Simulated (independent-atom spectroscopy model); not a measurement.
Simulated ion backscattering from a thin film (Rutherford cross sections with L'Ecuyer screening, mean atomic weights, no energy loss or resonances); ideal resolution, and atoms about as light as the ion give no peak. Conditions: 0.2 MeV ¹H ions, scattering angle 170°.

Problem. Which composition gives this spectrum?

```csv
energy (keV),relative intensity
186.8,100.0
194.8,97.1
```

In this model the signal per atom, relative to the largest, is 0.206 for the peak at 186.8, 1.00 for the peak at 194.8.

A. EuNi₅
B. Eu₂Ni₃
C. Eu₂Ni₇
D. Eu₂Ni₅

Solution. A. Assignments: 186.8 Ni, 194.8 Eu. Intensity over signal per atom gives Ni 100.0/0.206 ≈ 490, Eu 97.1/1.00 ≈ 97, in the ratio 5 : 1.
